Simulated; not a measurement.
Input:

hypothetical WSe2 (rutile)

```cif
data_Se4W2
_chemical_formula_sum 'W2 Se4'
_space_group_name_H-M_alt 'P 1'
_space_group_IT_number 1
_cell_length_a 6.20644
_cell_length_b 6.20644
_cell_length_c 3.38441
_cell_angle_alpha 90.000
_cell_angle_beta 90.000
_cell_angle_gamma 90.000
loop_
_space_group_symop_operation_xyz
  'x, y, z'
loop_
_atom_site_label
_atom_site_type_symbol
_atom_site_fract_x
_atom_site_fract_y
_atom_site_fract_z
_atom_site_occupancy
W1 W 0.50000 0.50000 0.50000 1
W2 W 0.00000 0.00000 0.00000 1
Se1 Se 0.78635 0.78635 0.50000 1
Se2 Se 0.28635 0.71365 0.00000 1
Se3 Se 0.71365 0.28635 0.00000 1
Se4 Se 0.21365 0.21365 0.50000 1
```

This relaxed cell (volume V₀) is scaled evenly in all directions, its shape held. The atoms relax within the cell's symmetry.

Level of theory: PBE (plane waves to 420 eV, PAW, scalar-relativistic). k mesh 8×8×14 (Γ-centred), Fermi-Dirac smearing 0.05 eV. The energy includes the smearing's −TS. Stress and pressure are positive under compression. With the shape held, the modulus is that of even scaling; a crystal free to change shape is softer. Spin-orbit coupling is left out, though W is heavy. WSe2 is run without spin polarisation. WSe2 was placed on the rutile prototype; in this space group it isn't among the measured cells at hand, so it is a hypothetical phase, unless it forms under other conditions; the measured ambient cells at hand have space group No. 194. WSe2 was relaxed with its symmetry unable to fall. The zero of ΔE is the relaxed starting cell.

The scan covers V/V₀ from 0.840 to 1.160 in 11 points.

Problem. What is the fitted pressure derivative B₀′?

Solution. 5.4.

Problem. What bulk modulus at fixed cell shape B₀ follows from a third-order Birch-Murnaghan fit?

Solution. 110 GPa.

(Under strain, the slope of the energy per volume gives the stress and its curvature an elastic modulus.)
